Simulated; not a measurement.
**TiAl3-type PaRu₃**

Computed with an electronic-structure code (plane waves, PAW, 420 eV cutoff): PBEsol, scalar-relativistic, collinear spin, 12×12×12 k-mesh, Gaussian smearing of 0.05 eV. The datasets are the program's generated set soft_2.

```
Pa Ru
1.0
    -2.00337    2.00337    3.95282
     2.00337   -2.00337    3.95282
     2.00337    2.00337   -3.95282
Pa Ru
1 3
Direct
  0.00000 0.00000 0.00000
  0.50000 0.50000 0.00000
  0.75000 0.25000 0.50000
  0.25000 0.75000 0.50000
```

The start was a prototype's sites filled with these elements, not a measured cell.

Magnetic state: non-magnetic, site spin moments none.

Cell and atoms are those of this level's equilibrium.

Path: Γ–X–P–N–Γ–M–S | S0–Γ | X–R | G–M, with Γ = (0.000, 0.000, 0.000), X = (0.000, 0.000, 0.500), P = (0.250, 0.250, 0.250), N = (0.000, 0.500, 0.000), M = (0.500, 0.500, -0.500), S = (0.314, 0.686, -0.314), S0 = (-0.314, 0.314, 0.314), R = (-0.128, 0.128, 0.500), G = (0.500, 0.500, -0.128) in reciprocal vectors of the calculation's cell.

Q: Is it a metal or an insulator, and if it has a gap, where are the band edges on this path?

A: A metal: bands cross the Fermi level.

Levels between -6 and 2 eV from the Fermi level at the path's named points (both spins alike):
| point | below E_F (eV) | above E_F (eV) |
| --- | --- | --- |
| Γ | -5.49 -4.94 -4.28 -3.57 -2.75 -2.75 -2.15 -2.15 -1.68 -1.47 -1.29 -1.29 -0.09 | 0.42 1.45 1.45 1.69 1.81 1.89 |
| X | -5.39 -5.00 -3.55 -2.85 -2.84 -2.74 -2.27 -2.24 -2.21 -1.51 -1.45 -1.39 -1.05 -1.00 | 0.14 0.90 1.35 1.73 1.74 1.86 |
| P | -4.78 -4.61 -4.61 -3.89 -2.60 -2.60 -2.29 -2.13 -1.97 -1.74 -1.74 -0.91 -0.64 -0.09 | 0.31 0.31 1.14 1.87 1.87 1.95 |
| N | -4.10 -3.81 -3.78 -3.47 -3.15 -3.00 -2.85 -2.57 -2.51 -2.04 -1.92 -1.45 -1.27 -0.52 -0.16 | 0.82 0.99 1.46 |
| M | -5.88 -5.41 -4.94 -4.94 -3.98 -3.96 -3.85 -3.32 -1.18 -1.18 -1.03 -0.02 | 0.14 0.44 0.44 1.08 1.49 1.49 1.88 |
| S and S0 | -4.51 -4.40 -4.33 -3.81 -3.27 -2.95 -2.78 -2.35 -2.28 -2.10 -1.64 -0.94 -0.80 -0.70 | 0.18 0.41 0.78 1.71 |
| R and G | -5.09 -4.80 -3.37 -3.31 -3.22 -3.11 -2.39 -2.29 -2.16 -1.81 -1.55 -1.53 -0.47 -0.38 -0.05 | 0.58 1.60 1.77 1.84 |

The calculation's cell holds 61 valence electrons, an odd number. Without magnetic order each band takes two, so one stays part-filled and the crystal must be a metal. (Only strong correlation, outside this picture, could make a Mott insulator of it.)

These numbers lack spin–orbit coupling. The run wasn't fully tested for a lower electronic state. The starting moments died out; a magnetic state reached from other starts isn't excluded.

Time and hardware: the run behind this (4 atoms in its input, 2 SCF iterations) took 39 s of wall time on 4 threads (processor not recorded). The program was a development build.
